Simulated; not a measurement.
A 6-atom cell of SbOBr (P4/nmm) from a materials database, relaxed with r2SCAN+rVV10, was run in a PAW code under altered settings. All numbers are computed, without spin polarisation but where a row says otherwise.

```xyz
6
Lattice="3.8042 0.0000 0.0000 0.0000 3.8042 0.0000 0.0000 0.0000 8.2048" Properties=species:S:1:pos:R:3 pbc="T T T"
Sb    0.0000    1.9021    6.9974
Sb    1.9021    0.0000    1.2074
Br    1.9021    0.0000    5.4453
Br    0.0000    1.9021    2.7595
O     0.0000    0.0000    0.0000
O     1.9021    1.9021    0.0000
```

The base run's other keys:
```yaml
kpoints:
  mp_grid: { grid: [4, 4, 2] }
hamiltonian:
  xc: hse06
scf:
  occupations: { method: fixed }
  n_extra_bands: 5
```

It takes 20 iterations with 2323 plane waves at 420 eV and 12 k points, and leaves a mean stress of +0.15 GPa. The gap over this mesh is 2.484 eV. It ran on 4 threads of Intel(R) Xeon(R) Processor @ 2.50GHz (Skylake/Cascade Lake) (shared host).

Outcomes, with energy and stress as changes against the base:
```csv
setting,outcome,ΔF (meV/atom),Δ mean stress (GPa),gap on the mesh (eV),iterations,wall time
"PBE hybrid, exx coeff 0.05, unscreened",converged,–,+2.8,1.974,13,56 s
scf.occupations: fermi_dirac 0.2,converged,0.0,0.0,2.484,20,57 s
```
A dash marks a value that wasn't obtained or can't be compared. Stress is positive in compression. The base took 67 s. The base's mesh is coarse for a hybrid, so its own values aren't converged.

- PBE hybrid, exx coeff 0.05, unscreened. That is 5 % exact exchange, at all ranges, against HSE06's 25 % screened at 0.208 1/Å. The mean stress moves by +2.8 GPa and the gap on the mesh by -0.510 eV (to 1.974). Totals of different functionals aren't comparable.

Within 1 meV an atom, 0.1 GPa and 0.005 eV of the base stay: scf.occupations: fermi_dirac 0.2.

No spin-orbit coupling is included; it can move band edges with weight on the heavy atoms by tenths of an eV.

The stress of a hybrid is loosely converged in these runs.

The meshes of the hybrids are coarse, so their gaps aren't converged to the digits shown.
